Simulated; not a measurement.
A starting guess for YGe2:

```xyz
6
Lattice="-4.1288 4.1288 3.3221 4.1288 -4.1288 3.3221 4.1288 4.1288 -3.3221" Properties=species:S:1:pos:R:3 pbc="T T T"
Ge     1.3047     5.4334     0.0000
Ge     1.3047     2.8241     3.3221
Ge     2.8241     1.3047     0.0000
Ge     2.8241    -1.3047     3.3221
Y      0.0000     0.0000     1.6611
Y      0.0000     0.0000     4.9832
```

Question: What pressure and largest force component does the unnamed program at the PBE level (PAW) find here?

Answer: -9.4 GPa and 0.34 eV/Å.

Question: Cell and atoms are relaxed under the start's symmetry. What changes?

Answer: The volume shrinks by 37.5 % and the energy changes by -1196 meV/atom; space group P4/mmm (from I4/mcm). Structure at the end of this first relaxation, on a coarse k-mesh:
```xyz
6
Lattice="-2.8128 2.8128 4.4705 2.8128 -2.8128 4.4705 2.8128 2.8128 -4.4705" Properties=species:S:1:pos:R:3 pbc="T T T"
Ge     1.4050     4.2178     0.0000
Ge     1.4050     1.4078     4.4705
Ge     1.4078     1.4050     0.0000
Ge     1.4078    -1.4050     4.4705
Y      0.0000     0.0000     2.2353
Y      0.0000     0.0000     6.7058
```

The cell is a constructed one: a structure type filled with these elements; neither database checked (COD, Materials Project) lists it. Its standing as an ambient phase is unchecked. Symmetry was held in the PBE relaxation; its stability against distortions is not shown here. The run is not spin-polarised.

Potentials: the later of the program's two PAW sets.
